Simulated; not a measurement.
AlZnNO in space group P3m1 (No. 156; Al on 1b, Zn on 1c, O on 1b, N on 1c) at seven volumes, plane-wave PAW PBE, shape and atoms relaxed at each. One row is withheld.

```tsv
V (Å³/atom)	P (GPa)	gap on the k-mesh (eV)
10.290	18.56	2.65
10.629	11.39	2.49
10.968	?	?
11.307	0.00	2.19
11.646	-4.49	2.05
11.986	-8.32	1.91
12.325	-11.60	1.78
```

Question: Fit the shown pressures and predict the withheld one.

Answer: Third-order Birch–Murnaghan: P = (3/2)B₀(x^(7/2) − x^(5/2))[1 + (3/4)(B′ − 4)(x − 1)] with x = (V₀/V)^(2/3). Least squares on the six rows gives V₀ = 11.307 Å³/atom, B₀ = 161.4 GPa, B′ = 4.22. At V = 10.968, x = 1.0205 and P = 5.24 GPa. The run itself gave 5.25 GPa.

Question: Do the same for the gap.

Answer: A parabola in y = ln(V/V₀) gives E_g = 2.19 + (-4.8)y + (1)y² eV; at y = -0.0304 that is 2.34 eV. The run gave 2.34 eV.

The start of the workflow was typed in or built on a structure type; neither database checked (COD, Materials Project) lists it. Whether it is the stable phase at ambient conditions was not checked. The PBE relaxation kept the symmetry of its start; its stability against distortions is not shown here.

Potentials: the earlier of the program's two PAW sets.
